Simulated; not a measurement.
According to PBEsol (plane waves, PAW), CaGaN in the tetragonal phase (P4/nmm; Ga on 2c, Ca on 2c, N on 2c) relaxes to a = 3.529 Å, c = 7.477 Å. Ca has 5 nearest neighbours from 2.39 Å (square pyramidal). Against the elements it lies at -0.80 eV/atom, with no fitted shifts.

Electronic character: metallic (no gap). Gap from PBEsol with spin–orbit coupling: none (metallic).

The bulk modulus is 83.6 GPa. Bader charges are Ga +0.28, Ca +1.40, N -1.67 e.

The workflow started from an entry of the Crystallography Open Database (COD). Its standing as an ambient phase is unchecked. Symmetry was held in the PBEsol relaxation; whether a distortion lowers the energy is not shown. The references are the lowest solids computed at this level, not always the standard phases (solids in place of the gases). Scalar-relativistic: spin–orbit coupling is off unless named, which matters more the heavier the elements.

Potentials: the later of the program's two PAW sets.
